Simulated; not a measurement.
MoSe₂:
Space group P-3m1 (No. 164); a = b = 3.2878 Å, c = 7.3082 Å, α = β = 90.00°, γ = 120.00°

```
atom  site  symmetry       x       y       z
----  ----  --------  ------  ------  ------
Mo      1a      -3m.  0.0000  0.0000  0.0000
Se      2d       3m.  0.3333  0.6667  0.2353
```

Relaxed at zero pressure with plane-wave PAW PBE.

Task: The volume is lowered by 3 % and shape and atoms relax at that volume. What pressure results, and how do the axes share the change?

Result: 0.3 GPa; a -0.1 %, b -0.1 %, c -2.9 %; the energy rises by 0 meV/atom.

Task: Give the new structure.

Result: 
Space group P-3m1 (No. 164); a = b = 3.286 Å, c = 7.098 Å, α = β = 90.00°, γ = 120.00°

```json
[
 {"atom": "Mo", "site": "1a", "symmetry": "-3m.", "x": "0.0000", "y": "0.0000", "z": "0.0000"},
 {"atom": "Se", "site": "2d", "symmetry": "3m.", "x": "0.3333", "y": "0.6667", "z": "0.2422"}
]
```

The phase is kept; no other phase was compared at this pressure.

A made-up cell: these elements were put on the sites of a structure type; the Crystallography Open Database copy checked does not list it. It is not the phase usual at ambient conditions (space group No. 194). The cell was relaxed with PBE under the symmetry of its start; whether a distortion lowers the energy is not shown. The run is not spin-polarised. A crystal of weakly bound layers computed without a dispersion correction: the cell and the soft elastic constants depend strongly on that.

Potentials: the later of the program's two PAW sets.
